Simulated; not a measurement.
# Calculated with an electronic-structure code: HfS4, settings compared

Launch command:

```bash
dft run input.yaml --threads 1 --pin off --max-ram 2560MiB --backend cpu --events-out ev --progress --plain --runs-dir out
```

Input:

```yaml
crystal:
  lattice:
    - [5.783576, 0.0, 0.0]
    - [0.0, 5.783576, 0.0]
    - [0.0, 0.0, 6.045497]
  atoms:
    - { symbol: Hf, position: [0.0, 0.0, 0.2245] }
    - { symbol: Hf, position: [0.0, 0.0, 0.7245] }
    - { symbol: S, position: [0.144, 0.328, 0.0] }
    - { symbol: S, position: [0.672, 0.144, 0.0] }
    - { symbol: S, position: [0.856, 0.672, 0.0] }
    - { symbol: S, position: [0.328, 0.856, 0.0] }
    - { symbol: S, position: [0.856, 0.328, 0.5] }
    - { symbol: S, position: [0.328, 0.144, 0.5] }
    - { symbol: S, position: [0.144, 0.672, 0.5] }
    - { symbol: S, position: [0.672, 0.856, 0.5] }
  symmetry: { tolerance: 0.0003 }
kpoints:
  mp_grid: { grid: [3, 3, 3], shift: [0, 0, 0] }
magnetization:
  spin_polarized: false
scf:
  occupations: { method: fermi_dirac, width: 0.0104 }
hamiltonian:
  pseudopotentials: { kind: paw }
  xc: pbe
basis:
  ecutwfc: 420
output:
  forces: true
  stress: true
  eigenvalues: true
```

Origin of the cell: a known structure type with other elements, at an estimated volume, so it need not be a known compound.

Output of this run (shortened):

```
Pseudopotentials: kind: paw
Pseudopotential: Hf, paw, valence charge 26, recommended cutoff 420 eV (normal), Hf.paw
Pseudopotential: S, paw, valence charge 6, recommended cutoff 420 eV (normal), S.paw
Functional definition: PBE
  exchange = pbe_x(kappa = kappa, mu = beta*pi^2/3)
  correlation = pbe_c(beta = beta)
Crystal: 10 atoms, lattice volume = 202.220 Å³
Basis set: ecut = 420 eV, 3937 PW (Γ), exchange–correlation on 80×80×90 points (8 copies of the dense FFT grid, shifted against one another)
Bands: 60, of which v1, the nominal top of the filled ones, is band 50 counted from 1 (49 counted from 0)
Symmetry: 8 space group operations
Space group: P4cc (ITA 103), of the structure as read, at distance tolerance 1.8e-3 Å
k-points: 6 of 27 (time reversal used)
[… 4 lines left out …]
Initial density: superposition of atomic densities (neutral atoms: chi_scale 0, normalization atom), corrected by the library's trained network
Functional: x = pbe(κ = 0.804, μ = 0.219515), c = pbe(β = 0.066725)
SCF iter   1: F=—  HF=-38664.266004 eV  Δρ=3.16e-3  dr2=2.41e-2
SCF iter   2: F=—  HF=-38664.272066 eV  Δρ=1.75e-3  dr2=1.88e-2  defer=30
SCF iter   3: F=—  HF=-38664.268485 eV  Δρ=4.70e-4  dr2=1.24e-3  defer=18
SCF iter   4: F=—  HF=-38664.268413 eV  Δρ=9.81e-5  dr2=2.77e-5  defer=18
SCF iter   5: F=—  HF=-38664.268692 eV  Δρ=2.48e-5  dr2=1.30e-6  defer=18
SCF iter   6: F=—  HF=-38664.268692 eV  Δρ=7.46e-6  dr2=6.90e-8
SCF iter   7: F=-38664.268692 eV  HF=-38664.268692 eV  Δρ=2.61e-6  dr2=8.92e-9
SCF 1 converged in 7 iterations: F = -38664.268692 eV  dr2 = 8.92e-9
SCF converged after 7 iterations
Free energy (F): -38664.268692 eV
Harris-Foulkes:  -38664.268692 eV  (|F-HF|=6.93e-9)
Internal energy: -38664.266949 eV  (E = F + TS)
E sigma→0 (E₀):  -38664.267820 eV
Entropy (-TS):   -0.001743 eV (-0.174 meV/atom)
Fermi energy:    8.421683 eV
--- Per-component energies (eV) ---
  E_band       = -376.702256
  E_kinetic    = 1695.837655
  E_local      = -18424.762379  (includes V_loc(G=0)·N_el)
  E_nonlocal   = -2255.470300
  E_hartree    = 8516.144189
  E_xc         = -1374.574111
  E_vxc        = -1228.988032  (∫ρ·V_xc dr)
  E_paw        = -18658.129002  (= ΣΔE_a)
  E_vpaw       = 2804.398720  (= ΣTr[D̂ρ^β])
  E_aug_tail   = 0.000011  (compensation charges beyond the density's cutoff)
  E_ewald      = -8163.313011
  E_smearing   = -0.001743  (= −TS)
  Σ components = -38664.268692   (vs F -38664.268692, Δ=0.00e0)
--- Forces (eV/Å), atoms counted from 1 ---
  atom   1  Hf     0.000000    -0.000000     1.294618
  atom   2  Hf     0.000000     0.000000     1.294618
  atom   3  S     -0.827056     1.373874    -0.323669
[… 2 lines left out …]
  atom   6  S      1.373874     0.827056    -0.323669
  atom   7  S      0.827056     1.373874    -0.323669
  atom   8  S      1.373874    -0.827056    -0.323669
  atom   9  S     -0.827056    -1.373874    -0.323669
  atom  10  S     -1.373874     0.827056    -0.323669
  max |Σ_I F_I| component: 1.18e-4 eV/Å
--- Stress (GPa, compression-positive) ---
       -2.679677       0.000000       0.000000
        0.000000      -2.679677       0.000000
        0.000000       0.000000      15.886386
  P = ⅓ Tr σ = 3.5090 GPa (35.090 kbar)
```

The same input was run again with these changes:

1. `hamiltonian.hubbard` default → { sites: [{ species: Hf, l: d, u_eff: 3.0 }], double_counting: fll }; `scf.occupations.method` fermi_dirac → gaussian; `scf.occupations.width` 0.0104 → 0.15
2. `scf.occupations.width` 0.0104 → 0.025; `basis.ecutrho_ratio` default → 6; `scf.algorithm` default → density_mixing
3. `scf.occupations.method` fermi_dirac → methfessel_paxton; `scf.occupations.width` 0.0104 → 0.025; `total_charge` default → 1
4. `crystal.lattice` scaled; `scf.max_iter` default → 60

| run | end | SCF iterations | P (GPa) | max force component (eV/Å) | moment (μB) | ΔE(σ→0) (meV/atom) |
| --- | --- | --- | --- | --- | --- | --- |
| base | converged | 7 | 3.51 | 1.374 | – | 0 |
| 1 | converged | 9 | 5.41 | 1.539 | – | – |
| 2 | converged | 7 | 3.51 | 1.374 | – | -0.09 |
| 3 | converged | 10 | – | 1.773 | – | – |
| 4 | converged | 23 | -1.21 | 0.445 | – | – |

Energies are compared only where functional, datasets, charge and starting cell are the same.

Not properties of the system: run 4 (a lattice typed in bohr).

Caveats of the base run: no moments, though an odd count or open d shells may carry them; no spin-orbit coupling, though heavy elements are present; the k mesh is coarse if the cell is a metal.

Run 3: charged cell with a uniform background, whose pressure depends on convention.

Time of the base run: 4.5 s on 1 thread of Intel(R) Xeon(R) Platinum 8488C (Sapphire Rapids), on a shared host, peak memory 0.47 GiB, from the program's own first density.
